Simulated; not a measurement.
AlH$_{3}$:
```xyz
8
Lattice="2.2161 1.2794 3.9207 -2.2161 1.2794 3.9207 0.0000 -2.5589 3.9207" Properties=species:S:1:pos:R:3 pbc="T T T"
Al     0.0000     0.0000     5.8810
Al     0.0000     0.0000     0.0000
H     -0.8256     1.1289     4.9008
H      0.8256    -1.1289     6.8612
H     -0.5649    -1.2794     4.9008
H      0.5649     1.2794     6.8612
H      1.3905     0.1505     4.9008
H     -1.3905    -0.1505     6.8612
```

Relaxed with r²SCAN.

### Question
Decompose the optical modes at the zone centre into irreducible representations, and say which are infrared and Raman allowed.

### Answer
Point group -3m: Γ_opt = A1g + 2A1u + 2A2g + 2A2u + 3Eg + 4Eu. Infrared: A2u, Eu. Raman: A1g, Eg.

### Question
Assign frequencies (DFPT, the unnamed program at the r²SCAN level (PAW); without the LO–TO term).

### Answer
Eu 332, A1u 390, Eg 528, A2u 603, Eu 662, A1g 778, Eu 886, A2g 942, A1u 960, Eg 1076, Eg 1580, A2u 1774, Eu 1807, A2g 2068 cm⁻¹.

Space group R-3c. The first step of the workflow began from a Materials Project structure, measured or hypothetical; the Crystallography Open Database files this formula in space group No. 167, but the cells were not matched. Whether it is the stable phase at ambient conditions was not checked. Symmetry was held in the r²SCAN relaxation; phonons on a q-mesh show no instability.

Potentials: the later of the program's two PAW sets.
